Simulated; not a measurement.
Cd2TeSe in space group P3m1 (No. 156; Cd on 1c, Cd on 1a, Te on 1a, Se on 1c), DFT-PBE with PAW potentials, all energies at zero smearing, with the estimated change up to a 700 eV cutoff added, with one set of potentials and settings (totals compare only within such a set). Cell of 4 atoms (2 Cd, 1 Te, 1 Se): -28960.060 eV.

```
element                reference phase  E (eV/atom)
-------  -----------------------------  -----------
Cd       P6_3/mmc, 2 atoms in the cell   -8254.4547
Te         P3_221, 3 atoms in the cell   -6979.9590
Se         P3_121, 3 atoms in the cell   -5469.0798
```

Formation energy per atom, worked out: (-28960.060 − 2×(-8254.4547) − 1×(-6979.9590) − 1×(-5469.0798))/4 = -0.528 eV/atom (-51 kJ per mol of atoms), at 0 K, without zero-point energy or fitted corrections.

The first step of the workflow began from a Materials Project structure, measured or hypothetical; the Crystallography Open Database copy checked does not list it. Its standing as an ambient phase is unchecked. The PBE relaxation kept the symmetry of its start; its stability against distortions is not shown here. The references are the lowest solids computed at this level, not always the standard phases. Scalar-relativistic: spin–orbit coupling is off unless named, which matters more the heavier the elements.

Potentials: the later of the program's two PAW sets.
